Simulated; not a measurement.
# How the vibrations of C change with volume

Theory: DFT LDA, scalar-relativistic, plane waves, PAW. Cutoff 420 eV, 18×18×6 k-points (Γ-centred), Fermi-Dirac smearing of 0.15 eV. No spin polarisation. Phonons by linear response, acoustic sum rule imposed.

Relaxed structure:
Space group Fmmm (No. 69). a = 2.446 Å, b = 4.233 Å, c = 6.723 Å, α = 90.00°, β = 90.00°, γ = 90.00°
```
atom site symmetry x y z
   C    8h m2m  0.5000  0.6667  0.5000
```

Without a gap, frequencies depend on the k mesh and the smearing, soft modes most. The crystal is built of layers and no dispersion correction was added, so the binding between them is poorly described, and with it their spacing and whatever depends on it.

Cells at 0.98 and 1.02 times the equilibrium volume were relaxed in shape and atoms as far as symmetry leaves them free; γ = −d ln ν / d ln V, modes matched by rank.

Task: Give the optical frequencies at Γ (cm⁻¹) at the three volumes and the mode Grüneisen parameters.

Result:
| 0.98 V | V | 1.02 V | γ | degeneracy |
| --- | --- | --- | --- | --- |
| 40i | 35i | 31i | – | 1 |
| 59 | 53 | 48 | 4.86 | 1 |
| 126 | 109 | 92 | 7.69 | 1 |
| 885 | 887 | 888 | -0.08 | 1 |
| 889 | 890 | 890 | -0.04 | 1 |
| 1596 | 1593 | 1591 | 0.08 | 1 |
| 1601 | 1598 | 1596 | 0.09 | 1 |
| 1602 | 1599 | 1597 | 0.07 | 1 |
| 1615 | 1609 | 1605 | 0.15 | 1 |

i marks imaginary modes: the cell is unstable against these displacements at all three volumes, and γ isn't given for them.

Task: What pressures hold the two strained cells, and what bulk modulus follows?

Result: 0.63 GPa at 0.98 V and -0.46 GPa at 1.02 V, so B = −dP/d ln V ≈ 27 GPa.

This form isn't the element's structure at ambient conditions. The bands only touch here, so at this level the crystal is a zero-gap semiconductor or semimetal, not an ordinary metal.

Wall time of the runs, where recorded: LDA phonon run (3 runs), 23 to 46 s each; LDA fixed-volume relaxation (2 runs, 4 atoms), 58 to 59 s each; LDA cell relaxation (4 atoms), 96 s. They ran on one thread of Arm Neoverse V1 or Intel Xeon 6975P-C (Granite Rapids). Launch command: `dft run input.yaml --threads 1 --pin off --max-ram 3072MiB --backend cpu --events-out ev --progress --plain --runs-dir out`. Each time covers all that its run computed. The hosts were shared, so the times are rough. The program was a development build.
